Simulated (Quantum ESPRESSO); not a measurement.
## Electric field gradients in KCaF$_{3}$ (changed cell)

```
CaKF3
1.0
    4.43691     0.00000     0.00000
    0.00000     4.43691     0.00000
    0.00000     0.00000     4.57136
K Ca F
1 1 3
Direct
  0.50000   0.50000   0.50000
  0.00000   0.00000   0.00000
  0.00000   0.50000   0.00000
  0.50000   0.00000   0.00000
  0.00000   0.00000   0.50000
```
The cell was made here from a computed Materials Project entry: strained by +2 % along the cube axis and by -1 % across it, atoms relaxed (PBE without dispersion, pw.x of a modified build of Quantum ESPRESSO, symmetry kept). The parent is KCaF3 in Pm-3m; whether this form has been observed was not checked. Stability against distortions was not tested.

Principal values are ordered |Vxx| ≤ |Vyy| ≤ |Vzz|, η = (Vxx − Vyy)/Vzz, and C_Q = eQVzz/h is given by its size. Cores are frozen. Against all-electron runs on small test molecules, this scheme's |Vzz| missed by −6 to +4 % (−29 % in KF) on F. Ca had no test against all-electron runs. Where η passes 0.9 the sign of Vzz means little. Static lattice: thermal averaging is not included.

Quadrupole moments taken as inputs (sizes, barn, from the tables of PySCF and pymatgen): ³⁹K 0.0585, ⁴³Ca 0.0408.

Q: What do the calculations give at each independent site (field gradients by the PAW reconstruction of the field gradient on a scalar-relativistic PBE ground state (Quantum ESPRESSO, JTH datasets), 22.5 Ha, k-mesh 5×5×5 through Γ)?

A: 
```
site             site symmetry  Vzz (10²¹ V/m²)   η_Q       ∣C_Q∣ (MHz)
---------------  -------------  ---------------  ----  ----------------
K (atom 1)               4/mmm        under 0.2     –  under 0.27 (³⁹K)
Ca (atom 2)              4/mmm             1.50  0.00       1.48 (⁴³Ca)
F1 (atoms 3, 4)            mmm             0.37  0.93                 –
F2 (atom 5)              4/mmm             0.89  0.00                 –
```
